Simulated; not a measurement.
## LaSi2Os2, vacancy hop by nudged elastic band

The command:

```bash
dft run input.yaml --threads 4 --pin off --max-ram 8192MiB --backend cpu --events-out ev --progress --plain --runs-dir out
```

Input:

```yaml
crystal:
  lattice:
    - [0.0, 8.418058, -4.2e-07]
    - [8.418058, 0.0, -4.2e-07]
    - [2.10451425, 2.10451425, -5.04186421]
  atoms:
    - { symbol: Os, position: [0.37635681, 0.12493169, 0.49703032] }
    - { symbol: Os, position: [0.12987764, 0.37117006, 0.49684032] }
    - { symbol: Si, position: [0.18633241, 0.18533526, 0.25345573] }
    - { symbol: Si, position: [0.31205375, 0.31068488, 0.74823128] }
    - { symbol: La, position: [0.00108086, 0.00084938, 0.00037084] }
    - { symbol: Os, position: [0.3732414, 0.62701374, 0.49877136] }
    - { symbol: Si, position: [0.18772095, 0.68469808, 0.25468705] }
    - { symbol: Si, position: [0.31072059, 0.80873571, 0.75442076] }
    - { symbol: La, position: [-0.00364571, 0.50523417, 0.00114305] }
    - { symbol: Os, position: [0.87711784, 0.12350314, 0.49948648] }
    - { symbol: Os, position: [0.62395647, 0.37077285, 0.50559784] }
    - { symbol: Si, position: [0.69402534, 0.19081187, 0.24474942] }
    - { symbol: Si, position: [0.8121261, 0.31701277, 0.74616843] }
    - { symbol: La, position: [0.50079019, -0.00284915, -0.00113361] }
    - { symbol: Os, position: [0.87127781, 0.62301465, 0.50960212] }
    - { symbol: Os, position: [0.6251412, 0.87412168, 0.50766421] }
    - { symbol: Si, position: [0.69366011, 0.69037983, 0.24724044] }
    - { symbol: Si, position: [0.8140529, 0.81311105, 0.74660935] }
    - { symbol: La, position: [0.49946131, 0.49970087, 0.00164465] }
kpoints:
  mp_grid: { grid: [2, 2, 3] }
magnetization:
  spin_polarized: false
scf:
  occupations: { method: gaussian, width: 0.1 }
hamiltonian:
  pseudopotentials: { kind: paw }
  xc: pbe
basis:
  ecutwfc: 420
neb:
  images: 3
  relax_end_points: true
  climbing: true
  f_tol: 0.05
  max_iterations: 40
  order_check: false
  final_atoms:
    - { symbol: Os, position: [0.37635681, 0.12493169, 0.49703032] }
    - { symbol: Os, position: [0.12987764, 0.37117006, 0.49684032] }
    - { symbol: Si, position: [0.18633241, 0.18533526, 0.25345573] }
    - { symbol: Si, position: [0.31205375, 0.31068488, 0.74823128] }
    - { symbol: La, position: [0.00108086, 0.00084938, 0.00037084] }
    - { symbol: Os, position: [0.3732414, 0.62701374, 0.49877136] }
    - { symbol: Si, position: [0.18772095, 0.68469808, 0.25468705] }
    - { symbol: Si, position: [0.31072059, 0.80873571, 0.75442076] }
    - { symbol: La, position: [-0.00364571, 0.50523417, 0.00114305] }
    - { symbol: Os, position: [0.87711784, 0.12350314, 0.49948648] }
    - { symbol: Os, position: [0.62395647, 0.37077285, 0.50559784] }
    - { symbol: Si, position: [0.69402534, 0.19081187, 0.24474942] }
    - { symbol: Si, position: [0.8121261, 0.31701277, 0.74616843] }
    - { symbol: La, position: [0.50079019, -0.00284915, -0.00113361] }
    - { symbol: Os, position: [1.12563928, 0.8708764, 0.50153006] }
    - { symbol: Os, position: [0.6251412, 0.87412168, 0.50766421] }
    - { symbol: Si, position: [0.69366011, 0.69037983, 0.24724044] }
    - { symbol: Si, position: [0.8140529, 0.81311105, 0.74660935] }
    - { symbol: La, position: [0.49946131, 0.49970087, 0.00164465] }
```

Origin of the cell: a database entry, scaled a little.

The cell is 2×2×1 cells of LaSi2Os2 with one Os taken out; atom 15 (Os) hops into the empty site, 2.97 Å away before the end points are relaxed. All atoms were shaken by about 0.02 Å first.

Output (shortened):

```
Warning: neb: disabling space-group detection — the band's intermediate images generally break the endpoint symmetry, so no spatial operation reduces the k-mesh or symmetrises the density, ex […]
Pseudopotentials: kind: paw
Pseudopotential: Os, paw, valence charge 16, recommended cutoff 420 eV (normal), Os.paw
Pseudopotential: Si, paw, valence charge 4, recommended cutoff 420 eV (normal), Si.paw
Pseudopotential: La, paw, valence charge 11, recommended cutoff 420 eV (normal), La.paw
Functional definition: PBE
  exchange = pbe_x(kappa = kappa, mu = beta*pi^2/3)
  correlation = pbe_c(beta = beta)
parallel-image band execution: 3 concurrent image workers
NEB image 0
Crystal: 19 atoms, lattice volume = 357.285 Å³
Basis set: ecut = 420 eV, 6955 PW (Γ), exchange–correlation on 120×120×80 points (8 copies of the dense FFT grid, shifted against one another)
[… 9 lines left out …]
Initial density: superposition of atomic densities (neutral atoms: chi_scale 0, normalization atom), corrected by the library's trained network
Functional: x = pbe(κ = 0.804, μ = 0.219515), c = pbe(β = 0.066725)
SCF iter   1: F=—  HF=-109789.807378 eV  Δρ=4.17e-3  dr2=6.97e-2
SCF iter   2: F=—  HF=-109789.802237 eV  Δρ=2.25e-3  dr2=2.27e-2  defer=1
SCF iter   3: F=—  HF=-109789.800830 eV  Δρ=4.58e-4  dr2=9.69e-4  defer=1
[… 2 lines left out …]
SCF iter   6: F=—  HF=-109789.801101 eV  Δρ=1.25e-5  dr2=9.84e-7  defer=1
SCF iter   7: F=—  HF=-109789.801101 eV  Δρ=3.78e-6  dr2=1.23e-7  defer=1
SCF iter   8: F=-109789.801101 eV  HF=-109789.801101 eV  Δρ=1.36e-6  dr2=1.65e-8
NEB iter   1: max|band force component| = 1.318e1 eV/Å  barrier→ = 12.2064 eV  barrier← = 12.2064 eV  Δτ_max = 0.1974 Å  (52 SCF iters)
NEB iter   2: max|band force component| = 7.674e0 eV/Å  barrier→ = 6.4333 eV  barrier← = 6.4333 eV  Δτ_max = 0.1962 Å  (25 SCF iters)
NEB iter   3: max|band force component| = 4.803e0 eV/Å  barrier→ = 4.3571 eV  barrier← = 4.3571 eV  Δτ_max = 0.1969 Å  (24 SCF iters)
NEB iter   4: max|band force component| = 1.817e0 eV/Å  barrier→ = 3.2398 eV  barrier← = 3.2398 eV  Δτ_max = 0.1499 Å  (25 SCF iters)
NEB iter   5: max|band force component| = 6.586e-1 eV/Å  barrier→ = 2.8869 eV  barrier← = 2.8869 eV  Δτ_max = 0.1007 Å  (23 SCF iters)
NEB iter   6: max|band force component| = 2.568e-1 eV/Å  barrier→ = 2.7834 eV  barrier← = 2.7834 eV  CI = image 2  Δτ_max = 0.0902 Å  (21 SCF iters)
NEB iter   7: max|band force component| = 2.223e-1 eV/Å  barrier→ = 2.7485 eV  barrier← = 2.7485 eV  CI = image 2  Δτ_max = 0.0639 Å  (21 SCF iters)
NEB iter   8: max|band force component| = 1.027e-1 eV/Å  barrier→ = 2.7310 eV  barrier← = 2.7310 eV  CI = image 2  Δτ_max = 0.0237 Å  (19 SCF iters)
NEB iter   9: max|band force component| = 3.422e-2 eV/Å  barrier→ = 2.7282 eV  barrier← = 2.7282 eV  CI = image 2  Δτ_max = 0.0000 Å  (18 SCF iters)
--- NEB band (5 images, 9 band iterations, 228 SCF iterations, 85 more in tests of the images' electronic states and relaxations of end points) ---
  forward barrier  = 2.728176 eV
  backward barrier = 2.728173 eV
  lagrangian_above_aufbau_ev (what the smearing adds, to first order; not taken off the barriers): saddle image -0.036260 eV, end points -0.027351 and -0.027380 eV
  climbing image's point = of an order that was not read
  energies are F+E_penalty+E_count in eV, relative to image 0
  image     s (Å)  Δ vs image 0  max|band force component| (eV/Å)
      0    0.0000      0.000000                                 —
      1    0.9471      1.342617                          2.091e-2
  *   2    1.8941      2.728176                          3.422e-2
      3    2.8394      1.338487                          1.737e-2
      4    3.7849      0.000003                                 —
```

The converged band:

```csv
image,path over all atoms (Å),ΔF (eV),Os x,y,z (Å)
0,0.00,0.000,6.30,8.40,-2.56
1,0.95,1.343,6.71,8.82,-2.53
2,1.89,2.728,7.36,9.48,-2.52
3,2.84,1.338,8.01,10.13,-2.52
4,3.78,0.000,8.42,10.56,-2.49
```

Highest image (2), forces in eV/Å:

```xyz
19
Lattice="0.000 8.418 0.000 8.418 0.000 0.000 2.105 2.105 -5.042" Properties=species:S:1:pos:R:3:forces:R:3 pbc="T T T" image=2
Os    2.138    4.237   -2.510    0.012   -0.012   -0.003
Os    4.251    2.156   -2.495    0.004    0.007    0.009
Si    2.051    2.085   -1.478   -0.010    0.005   -0.011
Si    4.205    4.203   -3.781    0.006    0.000    0.007
La   -0.032    0.016    0.068   -0.006   -0.004    0.002
Os    6.257    4.140   -2.498   -0.016   -0.034    0.004
Si    6.096    2.282   -0.981    0.000    0.008   -0.015
Si    8.398    4.170   -3.518   -0.007    0.009   -0.009
La    4.237   -0.004   -0.075    0.005   -0.001    0.012
Os    2.057    8.381   -2.552    0.009    0.005   -0.004
Os    4.171    6.294   -2.536   -0.007    0.011   -0.017
Si    2.102    6.332   -1.273   -0.002   -0.005    0.031
Si    4.265    8.450   -3.557   -0.020    0.001   -0.015
La    0.037    4.089   -0.163    0.005    0.008    0.003
Os    7.364    9.478   -2.523   -0.011    0.003   -0.003
Os    8.467    6.396   -2.551    0.024    0.017   -0.008
Si    6.328    6.363   -1.530    0.002   -0.002    0.025
Si    8.629    8.255   -4.065    0.010   -0.013    0.010
La    4.165    4.343    0.161    0.003   -0.005   -0.017
```

Barrier of this path: 2.73 eV forwards, 2.73 eV backwards, after 9 band iterations.

Caveats: no moments, though an odd count or open d shells may carry them; no spin-orbit coupling, though heavy elements are present; the k mesh is coarse if the cell is a metal; a small cell with a neutral vacancy and no spin, whose shape can make like sites unlike; the cell is held at a rescaled volume, and strain moves barriers; the hop was drawn among near neighbours and need not be the easiest path; few images and a loose tolerance, and neither the top nor the ends were tested for their order.

Time: 13 min on 4 threads of Arm Neoverse N1, with other jobs on the host, peak memory 2 GiB, from the program's own first density.
